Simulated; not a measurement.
Given:

V4GaS8:
```
CELL_PARAMETERS angstrom
      0.00000     4.85138     4.85138
      4.85138     0.00000     4.85138
      4.85138     4.85138     0.00000
ATOMIC_POSITIONS crystal
  V  0.60605 0.60605 0.18184
  V  0.60605 0.18184 0.60605
  V  0.18184 0.60605 0.60605
  V  0.60605 0.60605 0.60605
  Ga 0.00000 0.00000 0.00000
  S  0.86433 0.86433 0.40700
  S  0.86433 0.40700 0.86433
  S  0.40700 0.86433 0.86433
  S  0.86433 0.86433 0.86433
  S  0.37149 0.37149 0.88553
  S  0.37149 0.88553 0.37149
  S  0.88553 0.37149 0.37149
  S  0.37149 0.37149 0.37149
```
The run is spin-polarised.

This is the r²SCAN-relaxed structure.

Task: All from DFT-r²SCAN with PAW potentials, unless another level is named. Estimate the magnetic order.

Result: ferromagnetic, with 5.0 μB per cell and no gap on the k-mesh. This high-moment state differs from real GaV4S8, an insulator with a single unpaired electron per V4 cluster.

Space group F-43m. The workflow started from a Materials Project entry (that database holds measured and hypothetical structures alike); the Crystallography Open Database files this formula in space group No. 216, but the cells were not matched. Its standing as an ambient phase is unchecked. Symmetry was held in the r²SCAN relaxation; its stability against distortions is not shown here. Spin order of the final state: ferromagnetic, chosen from 2 collinear starts compared on coarse meshes (ties went to the first, and starts can fall back to one state), not a proven ground state. Other orbital occupations within this spin state were not tried. No Hubbard U is applied.

Potentials: the later of the program's two PAW sets.
